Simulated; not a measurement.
The relaxed structure here is a generated cell of W: the first start was made by placing the elements on the sites of a structure type, and the end was not matched to a known phase here, so it may be hypothetical. Known forms of W include space group No. 229.

One stationary structure of W. Space group P6₃/mmc (No. 194), hcp (Mg type). All values below come from r2SCAN (plane waves to 500 eV, PAW, scalar-relativistic).

```cif
data_W2
_chemical_formula_sum 'W2'
_space_group_name_H-M_alt 'P63/mmc'
_space_group_IT_number 194
_space_group_name_Hall '-P 6c 2c'
_cell_length_a 2.75626
_cell_length_b 2.75626
_cell_length_c 4.95864
_cell_angle_alpha 90.000
_cell_angle_beta 90.000
_cell_angle_gamma 120.000
loop_
_atom_site_label
_atom_site_type_symbol
_atom_site_symmetry_multiplicity
_atom_site_Wyckoff_symbol
_atom_site_fract_x
_atom_site_fract_y
_atom_site_fract_z
_atom_site_occupancy
W1 W 2 c 0.33333 0.66667 0.25000 1
```

```yaml
volume_per_atom: 16.31 Å³
band_gap: zero (metallic)
Density of states at the Fermi level: about 0.92 states/eV/atom (0.05 eV Fermi–Dirac broadening, 19×19×10 k-mesh)
shortest_distances: W–W 2.76 Å
k-mesh: 19×19×10
```

No spin polarisation in the result.

The run could not lose the symmetry of its start: the end is stationary, and may be a saddle point rather than a minimum.

All atoms sit on sites fixed by symmetry, so only the cell could relax.
